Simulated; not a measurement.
A starting guess for ZrPt3:

```
CELL_PARAMETERS angstrom
      5.78681     0.00000     0.00000
     -2.89341     5.01153     0.00000
      0.00000     0.00000     4.64147
ATOMIC_POSITIONS crystal
  Pt 0.83920 0.67840 0.25000
  Pt 0.16080 0.83920 0.75000
  Pt 0.32160 0.16080 0.25000
  Pt 0.16080 0.32160 0.75000
  Pt 0.83920 0.16080 0.25000
  Pt 0.67840 0.83920 0.75000
  Zr 0.33333 0.66667 0.25000
  Zr 0.66667 0.33333 0.75000
```

**Question.** What pressure and largest force component does plane-wave PAW PBEsol find here?

**Answer.** -10.7 GPa and 0.51 eV/Å.

**Question.** Cell and atoms are relaxed under the start's symmetry. What changes?

**Answer.** The volume shrinks by 5.0 % and the energy changes by -39 meV/atom; space group P6_3/mmc. Structure at the end of this first relaxation, on a coarse k-mesh:
```
CELL_PARAMETERS angstrom
      5.65418     0.00000     0.00000
     -2.82709     4.89666     0.00000
      0.00000     0.00000     4.61694
ATOMIC_POSITIONS crystal
  Pt 0.83593 0.67186 0.25000
  Pt 0.16407 0.83593 0.75000
  Pt 0.32814 0.16407 0.25000
  Pt 0.16407 0.32814 0.75000
  Pt 0.83593 0.16407 0.25000
  Pt 0.67186 0.83593 0.75000
  Zr 0.33333 0.66667 0.25000
  Zr 0.66667 0.33333 0.75000
```

The start of the workflow was typed in or built on a structure type; the Crystallography Open Database copy checked does not list it. COD files the formula under space group No. 221. Its standing as an ambient phase is unchecked. The cell was relaxed with PBEsol under the symmetry of its start; whether a distortion lowers the energy is not shown. The run is not spin-polarised. Spin–orbit coupling is left out wherever it is not named.

Potentials: the earlier of the program's two PAW sets. The files were generated under PBE; for other functionals the program regenerates the frozen cores, and for LDA and PBEsol the local potential too.
